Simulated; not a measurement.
C:
Space group P6₃/mmc (No. 194); a = 4.436 Å, b = 4.436 Å, c = 2.519 Å, α = 90.00°, β = 90.00°, γ = 120.00°

```
atom  site  symmetry       x       y       z
----  ----  --------  ------  ------  ------
C       6h       mm2  0.1041  0.5520  0.2500
```

Relaxed with PBEsol.

Q: Give the optical modes at the zone centre with their infrared activity from DFPT, the unnamed program at the PBEsol level (PAW).

A: Transverse frequencies, without the LO–TO term; a row sums one degenerate level.

| ω (cm⁻¹) | degeneracy | IR ((D/Å)²/amu) | activity | symmetry |
|---|---|---|---|---|
| 305 | 1 | 0.00 | IR-inactive | B1u |
| 593 | 2 | 0.00 | IR-inactive | E2u |
| 826 | 2 | 0.00 | IR-inactive | E2g |
| 912 | 2 | 2.16 | IR | E1u |
| 946 | 1 | 0.00 | IR-inactive | A2g |
| 1224 | 2 | 0.00 | IR-inactive | E2g |
| 1252 | 1 | 0.00 | IR-inactive | B2u |
| 1259 | 1 | 0.00 | IR-inactive | B1g |
| 1434 | 2 | 0.00 | IR-inactive | E1g |
| 1455 | 1 | 0.00 | IR-inactive | A1g |

Q: How high does the top mode go among those that the LO–TO term moves?

A: 917 cm⁻¹ for q along x, 917 cm⁻¹ for q along y.

Space group P6_3/mmc. The start of the workflow was typed in or built on a structure type. Its sites differ from those of the usual phase in this space group: another stacking or structure type. The PBEsol relaxation kept the symmetry of its start; phonons on a q-mesh show no instability.

Potentials: the earlier of the program's two PAW sets. The files were generated under PBE; for other functionals the program regenerates the frozen cores, and for LDA and PBEsol the local potential too.
